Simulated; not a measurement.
## antiNiAs-structured AcBi

Method: PBEsol, scalar-relativistic; no spin polarisation; PAW, 600 eV, 8×8×4 k-mesh, Gaussian smearing of 0.05 eV; PAW files: the program's generated set soft_2.

```cif
data_structure
_symmetry_space_group_name_H-M 'P6_3/mmc'
_symmetry_Int_Tables_number 194
_cell_length_a 4.7301
_cell_length_b 4.7301
_cell_length_c 8.0556
_cell_angle_alpha 90.000
_cell_angle_beta 90.000
_cell_angle_gamma 120.000
_cell_volume 156.08
loop_
_atom_site_label
_atom_site_type_symbol
_atom_site_symmetry_multiplicity
_atom_site_Wyckoff_symbol
_atom_site_fract_x
_atom_site_fract_y
_atom_site_fract_z
_atom_site_occupancy
Ac1 Ac 2 c 0.33333 0.66667 0.25000 1
Bi1 Bi 2 a 0.00000 0.00000 0.00000 1
```

The start was a prototype's sites filled with these elements, not a measured cell.

The cell above was scaled in volume, and shape and atoms were relaxed at each volume within its symmetry. Energies are counted from the cell above.

Cell and atoms are those of this level's equilibrium.

```json
{"V (Å³/atom)": "37.460", "ΔE (meV/atom)": "10.85", "P from the stress (GPa)": "2.24"}
{"V (Å³/atom)": "38.241", "ΔE (meV/atom)": "2.81", "P from the stress (GPa)": "1.10"}
{"V (Å³/atom)": "39.021", "ΔE (meV/atom)": "0.00", "P from the stress (GPa)": "0.09"}
{"V (Å³/atom)": "39.801", "ΔE (meV/atom)": "1.84", "P from the stress (GPa)": "-0.81"}
{"V (Å³/atom)": "40.582", "ΔE (meV/atom)": "7.83", "P from the stress (GPa)": "-1.62"}
```

Q: Do the energies and the pressures agree? Compare −ΔE/ΔV between neighbouring points (1 meV/Å³ = 0.1602 GPa) with the mean of their pressures.

A: 
```csv
interval (Å³/atom),−ΔE/ΔV (GPa),mean P (GPa)
37.46 to 38.24,1.7,1.7
38.24 to 39.02,0.6,0.6
39.02 to 39.80,-0.4,-0.4
39.80 to 40.58,-1.2,-1.2
```
They differ by 0.02 GPa at most.

Q: What do the two routes give for V0, B0 and B0′?

A: A third-order Birch–Murnaghan fit of the energies: V0 = 39.09 Å³/atom, B0 = 47 GPa, B0′ = 4.7. A polynomial of P in ln V, with B = −dP/d ln V at P = 0: V0 = 39.10 Å³/atom, B0 = 47 GPa, B0′ = 4.6.

B0·V0 = 47.4 GPa × 39.09 Å³ = 11.55 eV/atom sets the scale: near the minimum ΔE ≈ ½ B0 V0 x², with x = V/V0 − 1, and a pressure of 0.5 GPa squeezes the volume by about 1 %. At the ends of the curve: x = −4.2 % predicts 10.0 meV/atom and the run gives 10.8; x = +3.8 % predicts 8.4 meV/atom and the run gives 7.8. The lopsidedness is anharmonic: atoms resist being pushed together more than being pulled apart.

No spin–orbit coupling, a notable omission for heavy elements. The run is a metal.

Wall times with 4 atoms in the input, where recorded: PBEsol fixed-volume relaxation (4 runs), 9.8 to 11 s each; PBEsol single point, 20 s. They ran on 4 threads (processor not recorded). Each time covers all that its run computed. The program was a development build.
